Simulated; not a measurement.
Input:

Input:
```yaml
crystal:
  lattice:
    - [1.6361296469, -6.707874763, 0.0]
    - [1.6361296469, 6.707874763, 0.0]
    - [0.0, 0.0, 3.1674240854]
  atoms:
    - { symbol: Si, position: [0.7022286754, 0.2977713246, 0.75] }
    - { symbol: Si, position: [0.2977713246, 0.7022286754, 0.25] }
    - { symbol: B, position: [0.4670465968, 0.5329534032, 0.25] }
    - { symbol: B, position: [0.5329534032, 0.4670465968, 0.75] }
    - { symbol: Nb, position: [0.0974711825, 0.9025288175, 0.25] }
    - { symbol: Nb, position: [0.9025288175, 0.0974711825, 0.75] }
kpoints:
  mp_grid: { grid: [13, 13, 13] }
basis: { xc_grid: 2 }
hamiltonian:
  xc: pbesol
  pseudopotentials: { kind: paw }
scf:
  occupations: { method: gaussian, width: 0.05 }
relax:
  f_tol: 0.002
  max_steps: 60
  cell: { stress_tol: 0.03 }
output: { eigenvalues: true }
```

Output (shortened):

```
basis.fft_grid_basis auto: the FFT boxes are laid along the combinations [[1, 1, 0], [0, 1, 0], [0, 0, 1]] of the cell's own vectors, 3.272, 6.905 and 3.167 Å …
Pseudopotential: Si, paw, valence charge 4
Pseudopotential: B, paw, valence charge 3
Pseudopotential: Nb, paw, valence charge 13
Functional definition: PBEsol
Crystal: 6 atoms, lattice volume = 69.525 Å³
Basis set: ecut = 420 eV, 1385 PW (Γ), FFT grids on a1+a2, a2, a3, exchange–correlation on 48×96×48 points (8 copies of the dense FFT grid, shifted against one another)
Bands: 26, of which v1, the nominal top of the filled ones, is band 20 counted from 1 (19 counted from 0)
Symmetry: 8 space group operations
Space group: Cmcm (ITA 63), of the structure as read, at distance tolerance 4.1e-5 Å
k-points: 343 of 2197
SCF iter   1: F=—  HF=-10543.351425 eV  |F-HF|=—  |Δ(HF+E_count)|=         —  Δρ=4.68e-3  dr2=1.92e-2  ethr=1.77e-3  ⟨swp⟩=6.3  Hψ=44414  notcnv=0  defer=1
preconditioner: auto → Kerker (q_TF=auto, 2.488 Å⁻¹)
SCF iter   2: F=—  HF=-10543.347820 eV  |F-HF|=—  |Δ(HF+E_count)|=   3.61e-3  Δρ=2.47e-3  dr2=5.19e-3  ethr=4.81e-5  ⟨swp⟩=1.3  Hψ=11776  notcnv=0  defer=3
SCF iter   3: F=—  HF=-10543.346820 eV  |F-HF|=—  |Δ(HF+E_count)|=   9.99e-4  Δρ=5.57e-4  dr2=2.54e-4  ethr=1.30e-5  ⟨swp⟩=2.2  Hψ=11472  notcnv=0  defer=3
SCF iter   4: F=—  HF=-10543.346758 eV  |F-HF|=—  |Δ(HF+E_count)|=   6.24e-5  Δρ=1.34e-4  dr2=1.35e-5  ethr=6.34e-7  ⟨swp⟩=2.0  Hψ=11691  notcnv=0  defer=3
SCF iter   5: F=—  HF=-10543.346771 eV  |F-HF|=—  |Δ(HF+E_count)|=   1.30e-5  Δρ=2.29e-5  dr2=4.57e-7  ethr=3.37e-8  ⟨swp⟩=2.0  Hψ=12342  notcnv=0  defer=3
SCF iter   6: F=-10543.346771 eV  HF=-10543.346771 eV  |F-HF|=8.78e-9  |Δ(HF+E_count)|=   9.04e-8  Δρ=3.60e-6  dr2=1.37e-8  ethr=2.50e-10  ⟨swp⟩=8.3  Hψ=37266  notcnv=0
SCF 1 converged in 6 iterations: F = -10543.346771 eV  dr2 = 1.37e-8
relax step   1: F+E_penalty+E_count = -10543.34677071 eV  Δ(F+E_penalty+E_count) = +0.000e0 eV  max|allowed force component| = 1.452e-2 eV/Å  Δτ_max = 0.0000 Å  P = +0.004 GPa  Ω = 69.525 Å³  (6 SCF iters, dr2 threshold 1.00e-7 eV, accepted)
Crystal: 6 atoms, lattice volume = 69.515 Å³
iter 1 solved again at ethr=5.24e-8 eV; its pass at ethr=3.10e-3 eV (dr2=2.10e-5 eV) is discarded
SCF iter   1: F=—  HF=-10543.346818 eV  |F-HF|=—  |Δ(HF+E_count)|=         —  Δρ=1.53e-4  dr2=2.53e-5  ethr=5.24e-8  ⟨swp⟩=2.2  Hψ=45260  notcnv=0
preconditioner: auto → Kerker (q_TF=auto, 2.488 Å⁻¹)
SCF iter   2: F=—  HF=-10543.346830 eV  |F-HF|=—  |Δ(HF+E_count)|=   1.21e-5  Δρ=8.53e-5  dr2=7.96e-6  ethr=5.24e-8  ⟨swp⟩=1.2  Hψ=9058  notcnv=0
SCF iter   3: F=—  HF=-10543.346827 eV  |F-HF|=—  |Δ(HF+E_count)|=   2.72e-6  Δρ=1.74e-5  dr2=4.56e-7  ethr=1.99e-8  ⟨swp⟩=2.6  Hψ=13203  notcnv=0
SCF iter   4: F=-10543.346827 eV  HF=-10543.346827 eV  |F-HF|=1.19e-8  |Δ(HF+E_count)|=   1.34e-7  Δρ=4.98e-6  dr2=2.00e-8  ethr=3.10e-10  ⟨swp⟩=4.9  Hψ=33394  notcnv=0
SCF 2 converged in 4 iterations: F = -10543.346827 eV  dr2 = 2.00e-8
relax step   2: F+E_penalty+E_count = -10543.34682719 eV  Δ(F+E_penalty+E_count) = -5.648e-5 eV  max|allowed force component| = 1.341e-2 eV/Å  Δτ_max = 0.0006 Å  P = +0.032 GPa  Ω = 69.515 Å³  energy of the carried Pulay correction = +5.290e-6 eV  (4 SCF …
Crystal: 6 atoms, lattice volume = 69.524 Å³
iter 1 solved again at ethr=2.18e-8 eV; its pass at ethr=3.10e-3 eV (dr2=8.71e-6 eV) is discarded
SCF iter   1: F=—  HF=-10543.346830 eV  |F-HF|=—  |Δ(HF+E_count)|=         —  Δρ=6.88e-5  dr2=9.30e-6  ethr=2.18e-8  ⟨swp⟩=2.0  Hψ=45186  notcnv=0
preconditioner: auto → Kerker (q_TF=auto, 2.488 Å⁻¹)
SCF iter   2: F=—  HF=-10543.346846 eV  |F-HF|=—  |Δ(HF+E_count)|=   1.58e-5  Δρ=3.81e-5  dr2=2.84e-6  ethr=2.18e-8  ⟨swp⟩=1.0  Hψ=8934  notcnv=0
SCF iter   3: F=—  HF=-10543.346845 eV  |F-HF|=—  |Δ(HF+E_count)|=   6.95e-7  Δρ=6.13e-6  dr2=9.77e-8  ethr=7.11e-9  ⟨swp⟩=2.2  Hψ=11567  notcnv=0
SCF iter   4: F=-10543.346845 eV  HF=-10543.346845 eV  |F-HF|=7.35e-10  |Δ(HF+E_count)|=   2.88e-8  Δρ=1.58e-6  dr2=1.42e-9  ethr=8.86e-11  ⟨swp⟩=4.5  Hψ=29957  notcnv=0
SCF 3 converged in 4 iterations: F = -10543.346845 eV  dr2 = 1.42e-9
relax step   3: F+E_penalty+E_count = -10543.34684483 eV  Δ(F+E_penalty+E_count) = -1.764e-5 eV  max|allowed force component| = 9.509e-3 eV/Å  Δτ_max = 0.0004 Å  P = +0.007 GPa  Ω = 69.524 Å³  energy of the carried Pulay correction = +5.802e-7 eV  (4 SCF …
Crystal: 6 atoms, lattice volume = 69.531 Å³
iter 1 solved again at ethr=4.52e-9 eV; its pass at ethr=3.10e-3 eV (dr2=1.81e-6 eV) is discarded
SCF iter   1: F=—  HF=-10543.346830 eV  |F-HF|=—  |Δ(HF+E_count)|=         —  Δρ=4.35e-5  dr2=1.90e-6  ethr=4.52e-9  ⟨swp⟩=2.7  Hψ=44380  notcnv=0
preconditioner: auto → Kerker (q_TF=auto, 2.488 Å⁻¹)
SCF iter   2: F=—  HF=-10543.346847 eV  |F-HF|=—  |Δ(HF+E_count)|=   1.68e-5  Δρ=2.54e-5  dr2=6.73e-7  ethr=4.52e-9  ⟨swp⟩=1.0  Hψ=8918  notcnv=0
SCF iter   3: F=-10543.346847 eV  HF=-10543.346847 eV  |F-HF|=2.93e-9  |Δ(HF+E_count)|=   2.85e-7  Δρ=2.31e-6  dr2=4.85e-9  ethr=1.41e-11  ⟨swp⟩=3.6  Hψ=37683  notcnv=0
SCF 4 converged in 3 iterations: F = -10543.346847 eV  dr2 = 4.85e-9
relax step   4: F+E_penalty+E_count = -10543.34684682 eV  Δ(F+E_penalty+E_count) = -1.985e-6 eV  max|allowed force component| = 3.118e-3 eV/Å  Δτ_max = 0.0004 Å  P = -0.016 GPa  Ω = 69.531 Å³  energy of the carried Pulay correction = -3.657e-6 eV  (3 SCF …
Crystal: 6 atoms, lattice volume = 69.528 Å³
iter 1 solved again at ethr=1.72e-9 eV; its pass at ethr=3.10e-3 eV (dr2=6.86e-7 eV) is discarded
SCF iter   1: F=—  HF=-10543.346833 eV  |F-HF|=—  |Δ(HF+E_count)|=         —  Δρ=2.59e-5  dr2=6.83e-7  ethr=1.72e-9  ⟨swp⟩=2.2  Hψ=45139  notcnv=0
preconditioner: auto → Kerker (q_TF=auto, 2.488 Å⁻¹)
SCF iter   2: F=—  HF=-10543.346850 eV  |F-HF|=—  |Δ(HF+E_count)|=   1.72e-5  Δρ=1.43e-5  dr2=1.92e-7  ethr=1.71e-9  ⟨swp⟩=2.3  Hψ=12924  notcnv=0
SCF iter   3: F=—  HF=-10543.346850 eV  |F-HF|=—  |Δ(HF+E_count)|=   6.74e-8  Δρ=2.33e-6  dr2=7.86e-9  ethr=4.81e-10  ⟨swp⟩=2.0  Hψ=12127  notcnv=0
SCF iter   4: F=-10543.346850 eV  HF=-10543.346850 eV  |F-HF|=2.27e-10  |Δ(HF+E_count)|=   2.14e-9  Δρ=5.43e-7  dr2=3.30e-10  ethr=1.52e-12  ⟨swp⟩=3.0  Hψ=32435  notcnv=0
SCF 5 converged in 4 iterations: F = -10543.346850 eV  dr2 = 3.30e-10
relax step   5: F+E_penalty+E_count = -10543.34684981 eV  Δ(F+E_penalty+E_count) = -2.998e-6 eV  max|allowed force component| = 4.637e-4 eV/Å  Δτ_max = 0.0002 Å  P = -0.005 GPa  Ω = 69.528 Å³  energy of the carried Pulay correction = -1.951e-6 eV  (4 SCF …
Crystal: 6 atoms, lattice volume = 69.528 Å³
iter 1 solved again at ethr=2.69e-7 eV; its pass at ethr=3.10e-3 eV (dr2=1.08e-4 eV) is discarded
SCF iter   1: F=—  HF=-10543.346833 eV  |F-HF|=—  |Δ(HF+E_count)|=         —  Δρ=1.93e-6  dr2=1.55e-9  ethr=2.69e-7  ⟨swp⟩=2.7  Hψ=63749  notcnv=0
preconditioner: auto → Kerker (q_TF=auto, 2.488 Å⁻¹)
SCF iter   2: F=—  HF=-10543.346851 eV  |F-HF|=—  |Δ(HF+E_count)|=   1.75e-5  Δρ=9.73e-7  dr2=1.51e-10  ethr=3.87e-12  ⟨swp⟩=3.5  Hψ=20189  notcnv=0
SCF iter   3: F=—  HF=-10543.346851 eV  |F-HF|=—  |Δ(HF+E_count)|=  7.28e-11  Δρ=5.06e-7  dr2=5.21e-11  ethr=1.00e-12  ⟨swp⟩=6.9  Hψ=41907  notcnv=0
SCF iter   4: F=-10543.346851 eV  HF=-10543.346851 eV  |F-HF|=5.46e-12  |Δ(HF+E_count)|=  2.00e-11  Δρ=5.31e-8  dr2=2.66e-12  ethr=1.00e-12  ⟨swp⟩=5.0  Hψ=34730  notcnv=0
SCF 6 converged in 4 iterations: F = -10543.346851 eV  dr2 = 2.66e-12
relax step   6: F+E_penalty+E_count = -10543.34685098 eV  Δ(F+E_penalty+E_count) = -1.168e-6 eV  max|allowed force component| = 4.442e-4 eV/Å  Δτ_max = 0.0000 Å  P = -0.005 GPa  Ω = 69.528 Å³  stress off target by 9.94e-3 GPa  SCF on the basis re-selected at …
basis re-selected at this cell: Δ(F+E_penalty+E_count) = -1.168e-6 eV, ΔP = +0.000 GPa vs the last step
the relaxation is at rest under the 8 symmetry operations that the run kept from its start: a minimum is not shown …
SCF converged after 4 iterations
Stability not checked: this state was not tested for a lower state beside it, because too few of the mixer's solves of this state at the end of the SCF gave a …
Free energy (F): -10543.346851 eV
Harris-Foulkes:  -10543.346851 eV  (|F-HF|=5.46e-12)
Internal energy: -10543.346006 eV  (E = F + TS)
E sigma→0 (E₀):  -10543.346428 eV
Entropy (-TS):   -0.000845 eV (-0.141 meV/atom)
Fermi energy:    16.470654 eV
--- Per-component energies (eV) ---
  E_band       = -60.127518
  E_kinetic    = 980.957826
  E_local      = -1838.603815  (includes V_loc(G=0)·N_el)
  E_nonlocal   = 313.584606
  E_hartree    = 658.128963
  E_xc         = -530.072232
  E_vxc        = -605.213145  (∫ρ·V_xc dr)
  E_paw        = -7183.785778  (= ΣΔE_a)
  E_vpaw       = -227.110960  (= ΣTr[D̂ρ^β])
  E_aug_tail   = 0.000020  (compensation charges beyond the density's cutoff)
  E_ewald      = -2944.025555
  E_core_change = 0.469961  (= ΣΔE_core)
  E_smearing   = -0.000845  (= −TS)
  E_closure    = 0.000000  (closes the sum)
  Σ components = -10543.346851   (vs F -10543.346851, Δ=0.00e0)
  [band-id]    e_kinetic+e_local+e_nonlocal+2·e_hartree+e_vxc+e_vpaw+e_augmentation_tail = -60.127544   (vs E_band -60.127518, Δ=-2.58e-5)
--- Forces (eV/Å), atoms counted from 1 ---
  atom   1  Si     0.00000000    -0.00010467     0.00000000
  atom   2  Si     0.00000000     0.00010467     0.00000000
  atom   3  B      0.00000000    -0.00010525     0.00000000
  atom   4  B      0.00000000     0.00010525     0.00000000
  atom   5  Nb     0.00000000    -0.00044424     0.00000000
  atom   6  Nb     0.00000000     0.00044424     0.00000000
  max |Σ_I F_I| component: 2.78e-17 eV/Å
--- Stress (GPa, compression-positive) ---
       -0.006187       0.000000       0.000000
        0.000000      -0.009938       0.000000
        0.000000       0.000000       0.001360
  P = ⅓ Tr σ = -0.0049 GPa (-0.049 kbar)
--- Band table (eV; the first three rows and the last of 343) ---
  k-point 0: bands = ["-38.4195", "-38.3654", "-14.8606", "-14.5634", "-14.4885", "-14.4231", "-14.4214", "-14.3099", "3.0083", "5.6898", "6.6808", "11.7305", "12.4218", "12.6636", "12.8092", "13.4265", "13.9432", "14.3814", "15.1649", "17.6207", "17.6537", …
  k-point 1: bands = ["-38.4167", "-38.3642", "-14.8536", "-14.5594", "-14.4867", "-14.4731", "-14.3989", "-14.3355", "3.1015", "5.7438", "6.7786", "11.7691", "11.7951", "12.6814", "13.1091", "13.4738", "13.9101", "14.3787", "14.9966", "17.2597", "17.3034", …
  k-point 2: bands = ["-38.4088", "-38.3609", "-14.8350", "-14.5530", "-14.5483", "-14.4820", "-14.4041", "-14.3954", "3.3767", "5.9042", "7.0595", "10.9166", "11.8669", "12.5609", "12.7226", "13.5665", "14.0644", "14.3186", "15.0908", "16.6517", "16.6926", …
  k-point 342: bands = ["-38.3607", "-38.3542", "-14.8771", "-14.8769", "-14.5292", "-14.4927", "-14.4813", "-14.4719", "6.4070", "6.6313", "7.3291", "7.4665", "11.4182", "12.0030", "12.5420", "12.7901", "12.9305", "13.1402", "15.7240", "16.3519", "16.6026", …
--- Relaxed structure (5 steps of the walk, 5 accepted, 1 SCFs on fresh bases) ---
  F+E_penalty+E_count = -10543.34685098 eV   max|allowed force component| = 4.442e-4 eV/Å   (the final SCF, on the basis selected at the relaxed cell)
  cell:  # Å, volume = 69.5282 Å³
    - [1.6352119378226475, -6.713373357846874, 0.0]
    - [1.6352119378226475, 6.713373357846874, 0.0]
    - [1.3502258812172357e-19, 0.0, 3.1667683505224717]
  atoms:
    - { symbol: Si, position: [0.7022566661578271, 0.2977433338421729, 0.7499999999999999] }
    - { symbol: Si, position: [0.2977433338421729, 0.7022566661578271, 0.24999999999999997] }
    - { symbol: B, position: [0.4671404537722178, 0.5328595462277822, 0.24999999999999997] }
    - { symbol: B, position: [0.5328595462277822, 0.4671404537722178, 0.7499999999999999] }
    - { symbol: Nb, position: [0.09749029686881999, 0.90250970313118, 0.24999999999999997] }
    - { symbol: Nb, position: [0.90250970313118, 0.09749029686881999, 0.7499999999999999] }
```

Cost: around 2.6 core-minutes (rough) on shared cores.

The start of the workflow was typed in or built on a structure type; neither database checked (COD, Materials Project) lists it. Whether it is the stable phase at ambient conditions was not checked. The PBEsol relaxation kept the symmetry of its start; its stability against distortions is not shown here. No spin polarisation was allowed. Spin–orbit coupling is left out wherever it is not named.

Potentials: the later of the program's two PAW sets.

The program is a plane-wave DFT code.
